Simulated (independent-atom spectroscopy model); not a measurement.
## Li₄NbFeW₂O₁₂: electron backscattering and penetration

Material: Li₄NbFeW₂O₁₂, density 5.694 g/cm³ (from a DFT-relaxed cell). Monte Carlo simulation with 6000 electron tracks, free-atom Dirac elastic cross sections and the Joy-Luo stopping power; no straggling, secondaries or channelling.

Input settings:

```yaml
task: "sem"
elements: ["Li", "Nb", "Fe", "W", "O"]
counts: [4, 1, 1, 2, 12]
density: 5.694   # g/cm^3
beam_energy: [2, 3, 25]   # keV
tilt: 0   # deg
```

Beam tilt 0° from the normal.

```
beam (keV)  backscatter coefficient  mean exit energy / beam energy  depth holding 99 % of tracks (nm)  median deposition depth (nm)  radius holding 90 % of exits (nm)
         2                     0.28                            0.68                                 49                            15                                 22
         3                     0.30                            0.70                                 87                            27                                 39
        25                     0.33                            0.71                               2300                           720                               1300
```

Run: 0.60 s of CPU time on 1 thread of Intel(R) Xeon(R) Processor @ 2.60GHz (shared host), peak memory 0.87 GiB.
